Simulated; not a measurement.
**Hf₂CH₂O₂ as a free-standing sheet: computed properties**

Hf₂CH₂O₂:
```xyz
7
Lattice="3.2883 0.0000 0.0000 -1.6441 2.8477 0.0000 0.0000 0.0000 40.0000" Properties=species:S:1:pos:R:3 pbc="T T F"
H      0.0000     1.8985    16.4643
O      0.0000     1.8985    17.4395
Hf     1.6441     0.9492    18.7890
C      0.0000     0.0000    20.0000
Hf     0.0000     1.8985    21.2110
O      1.6441     0.9492    22.5605
H      1.6441     0.9492    23.5357
```
Free-standing layer in the xy plane with vacuum along z and no interaction between images.

Method: PBE (plane waves, PAW). Lattice and atoms are relaxed at this level; other levels are named.

Structure:

```json
{
 "In-plane lattice": "a = 3.288 Å",
 "distance_between_the_outermost_nuclei": "7.07 Å"
}
```

Electronic structure:

```json
{
  "electronic_character": "metallic",
  "work_function": "2.30 eV",
  "Gap with spin–orbit coupling": "none"
}
```

Phonons:

```json
{
  "highest_zone_centre_frequency": "3532 cm⁻¹",
  "Dynamical stability at Γ": "no clearly imaginary mode"
}
```

Space group P-3m1 (M2XT2 MXene (fcc sites)-type). The layer was typed in or built on a layer type; whether it exists free-standing was not checked. The cell was relaxed with PBE under the symmetry of its start. The run is not spin-polarised. As this level gives no gap, phonon frequencies hold no LO–TO term and depend on the k-mesh and smearing (Fermi–Dirac, 0.1 eV here). Spin–orbit coupling is left out wherever it is not named.

Potentials: the later of the program's two PAW sets.
